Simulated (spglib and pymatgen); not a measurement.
A powder of SiO$_{2}$ is tetragonal.

Simulated powder pattern, Cu Kα, λ = 1.54184 Å (kinematic, ideal powder, no thermal factors, no anomalous dispersion; the 18 strongest lines at most, above 1 %, up to 2θ = 90°):

```
2θ (°)  I/Imax (%)
------  ----------
22.02          100
28.48           10
31.55           13
36.10           16
36.47          3.3
42.69          3.2
44.92          2.5
47.21          6.5
48.69          6.6
54.32          3.3
57.12          4.9
60.34          3.7
62.09          4.5
68.86          3.2
70.85          2.9
72.83          3.8
73.98          3.6
89.69          2.6
```

Task: Index the lines and give the lattice centring and cell parameters.

Result: Centring P, a = b = 4.9756 Å, c = 6.9009 Å, α = β = γ = 90.00°. Lines: 22.02° (101), 28.48° (111), 31.55° (102), 36.10° (200), 36.47° (112), 42.69° (211), 44.92° (202), 47.21° (113), 48.69° (212), 54.32° (203), 57.12° (301), 60.34° (311), 62.09° (302), 68.86° (214), 70.85° (105), 72.83° (313), 73.98° (322), 89.69° (116). The structure behind the pattern has space group P4₃2₁2 (No. 96); the lines alone need not fix it.

The structure is the DFT-relaxed one (GGA, GGA+U or r2SCAN) of Materials Project entry mp-7029. By spglib and pymatgen, symprec 0.01 Å.
